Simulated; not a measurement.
**Question.** GaRu3C (anti-perovskite, space group No. 221) is relaxed with PBEsol (plane waves, PAW). What lattice parameters of the conventional cell result?

**Answer.** a = 3.978 Å.

**Question.** Is it a metal or does it have a gap at this level?

**Answer.** No gap at this level.

Space group Pm-3m (anti-perovskite). The start of the workflow was typed in or built on a structure type; neither database checked (COD, Materials Project) lists it. Whether it is the stable phase at ambient conditions was not checked. The PBEsol relaxation kept the symmetry of its start; phonons show weakly imaginary modes. No spin polarisation was allowed. Spin–orbit coupling is left out wherever it is not named.

Potentials: the earlier of the program's two PAW sets. The files were generated under PBE; for other functionals the program regenerates the frozen cores, and for LDA and PBEsol the local potential too.
